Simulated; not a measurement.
Q: Each is relaxed and computed with PBE in a plane-wave PAW code. Which is the only metal?
A. ZrB2, P6/mmm (Zr on 1a, B on 2d)
B. SiB12C2, R-3m (B on 18h, B on 18h, C on 6c, Si on 3b)
C. BP, P4_2/mnm (B on 4f, P on 4g)
D. SrZrO3, R3c (Sr on 6a, Zr on 6a, O on 18b)

A: A, ZrB2, P6/mmm (Zr on 1a, B on 2d). ZrB2: metal; BP: gap 0.47 eV (indirect); SiB12C2: gap 1.61 eV (indirect); SrZrO3: gap 3.74 eV (indirect). Typed or built starts, not in the databases checked: BP, P4_2/mnm (B on 4f, P on 4g); SiB12C2, R-3m (B on 18h, B on 18h, C on 6c, Si on 3b); SrZrO3, R3c (Sr on 6a, Zr on 6a, O on 18b). Not the usual ambient phase: BP, P4_2/mnm (B on 4f, P on 4g); SrZrO3, R3c (the usual one is orthorhombic, Pnma). All cells were relaxed under the symmetry of their starts (and spin orders); stability against distortions was not tested throughout. Rows with no word on spin ran without spin polarisation. Scalar-relativistic: spin–orbit coupling is off unless named, which matters more the heavier the elements.

Potentials: the earlier of the program's two PAW sets.
